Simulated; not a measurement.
Al$_{2}$Cu (I4/mcm), relaxed with PBE (plane waves, PAW): a = b = 6.051 Å, c = 4.887 Å, α = β = γ = 90.00°.

| Item | Value |
|---|---|
| ΔH_f (eV/atom) | -0.16 |
| B₀ by P(V) fit (GPa) | 99.4 |

The same phase is relaxed and computed with r²SCAN in the same code. What are the cell and these values now?

a = 5.997 Å, b = 5.997 Å, c = 4.805 Å, α = 90.00°, β = 90.00°, γ = 90.00°.

- ΔH_f (eV/atom): -0.16
- B₀ by P(V) fit (GPa): 114

All cells were relaxed under the symmetry of their starts (and spin orders); stability against distortions was not tested throughout. Rows with no word on spin ran without spin polarisation.

Potentials: the later of the program's two PAW sets.

The program is a plane-wave DFT code.

Formation energies count from the lowest solids of the elements computed at the same level, not from gases.
